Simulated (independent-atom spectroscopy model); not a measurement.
VSi₂: photoelectron survey

Material: VSi₂, density 4.623 g/cm³ (from a cell in the Crystallography Open Database). Simulated survey. Each area is atoms × Dirac-Hartree-Slater cross section × dipole angular factor (unpolarised light) × TPP-2M mean free path, with flat transmission and tabulated elemental binding energies, so there are no chemical shifts. The TPP-2M gap parameter is set to 0, which shortens the paths if the solid is an insulator. Listed are full shells bound by more than 14 eV, with kinetic energy above 150 eV and area above 1 % of the strongest (a doublet is listed only if both partners pass the cuts on binding and kinetic energy, and then whole if its stronger partner passes 1 %); Auger lines and the 2s levels of N, O and F are left out, and shallow levels are bands in real solids.

Conditions: photon energy 1486.7 eV, 54.7° between source and analyser.

| binding energy (eV) | assignment | relative intensity |
| --- | --- | --- |
| 37.2 | V 3p | 21.6 |
| 66.3 | V 3s | 11.5 |
| 99.2 | Si 2p3/2 | 22.7 |
| 99.8 | Si 2p1/2 | 11.6 |
| 149.7 | Si 2s | 39.3 |
| 512.1 | V 2p3/2 | 100.0 |
| 519.8 | V 2p1/2 | 51.4 |
| 626.7 | V 2s | 52.9 |

Q: How do the shares of the listed intensity compare with the atomic fractions?

A: V: 76.3 % of the intensity, 33.3 % of the atoms; Si: 23.7 % of the intensity, 66.7 % of the atoms. Subshell cross sections and mean free paths differ from peak to peak.
